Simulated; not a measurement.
Ti2AlN in space group P6_3/mmc (No. 194; Ti on 4f, Al on 2d, N on 2a) at seven volumes, PBEsol in a plane-wave PAW code, shape and atoms relaxed at each. One row is withheld.

| V (Å³/atom) | P (GPa) |
|---|---|
| 11.714 | 18.97 |
| 12.100 | 11.61 |
| 12.487 | 5.34 |
| 12.873 | 0.00 |
| 13.259 | -4.58 |
| 13.645 | -8.46 |
| 14.031 | ? |

Q: Fit the shown pressures and predict the withheld one.

A: P = (3/2)B₀(x^(7/2) − x^(5/2))[1 + (3/4)(B′ − 4)(x − 1)] with x = (V₀/V)^(2/3). Least squares on the six rows gives V₀ = 12.873 Å³/atom, B₀ = 164 GPa, B′ = 4.26. At V = 14.031, x = 0.9442 and P = -11.76 GPa. The run itself gave -11.77 GPa.

The first step of the workflow began from a Materials Project structure, measured or hypothetical; the Crystallography Open Database copy checked does not list it. Whether it is the stable phase at ambient conditions was not checked. Symmetry was held in the PBEsol relaxation; of distortions, only those at the zone centre were tested. The run is not spin-polarised.

Potentials: the earlier of the program's two PAW sets. The files were generated under PBE; for other functionals the program regenerates the frozen cores, and for LDA and PBEsol the local potential too.
